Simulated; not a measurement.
B$_{2}$O$_{3}$ in space group Cmc2_1 (No. 36; B on 8b, O on 4a, O on 8b) under volume change, plane-wave PAW PBEsol, shape and atoms relaxed at each volume.

```tsv
V (Å³/atom)	E − E(relaxed) (meV/atom)	P (GPa)	gap on the k-mesh (eV)
6.808	33.0	16.56	8.75
7.032	14.2	10.44	8.87
7.256	3.5	4.99	8.72
7.481	0.0	0.00	8.44
7.705	3.2	-4.62	8.14
7.930	12.8	-9.00	7.86
8.154	28.3	-13.15	7.58
```

Q: What does a third-order Birch–Murnaghan fit give for V₀, B₀ and B′?

A: V₀ = 7.48 Å³/atom, B₀ = 163 GPa, B′ = 1.7.

The first step of the workflow began from a Materials Project structure, measured or hypothetical; the Crystallography Open Database copy checked does not list it. COD files the formula under space group No. 144, 152. Whether it is the stable phase at ambient conditions was not checked. The cell was relaxed with PBEsol under the symmetry of its start; whether a distortion lowers the energy is not shown.

Potentials: the later of the program's two PAW sets.
